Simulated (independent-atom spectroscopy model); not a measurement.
Model calculation of the angle-resolved photoelectron peak ratio of a uniform film on a substrate, with effective attenuation lengths from TPP-2M inelastic mean free paths (nominal band gaps) corrected for elastic scattering by the single-scattering albedo, Dirac-Hartree-Slater cross sections, magic-angle geometry in the dipole approximation. Angles are from the surface normal. Film WO₃ (7.02 g/cm³) on SiO₂ (2.2 g/cm³), photon energy 9251.7 eV, peaks W 3p3/2 (film) and Si 1s (substrate).

Attenuation lengths: 7.79 nm for the film peak in the film, 8.22 nm for the substrate peak in the film and 15.2 nm in the substrate.

Question: The model is R = R∞·[1 − exp(−d/(L_f cos θ))]/exp(−d/(L_s cos θ)), with L_f and L_s the lengths of the film and substrate peaks in the film, and R∞ = 2.050 the ratio of the two bulk signals. How thick is the film?

| emission angle (°) | film/substrate ratio |
| --- | --- |
| 0 | 0.431 |
| 10 | 0.438 |
| 20 | 0.461 |
| 30 | 0.505 |
| 40 | 0.578 |
| 45 | 0.633 |
| 50 | 0.705 |
| 55 | 0.803 |

Answer: d = 1.5 nm. At normal emission 1 − exp(−d/L_f) = 0.175 and exp(−d/L_s) = 0.833, which gives R ≈ 0.431.
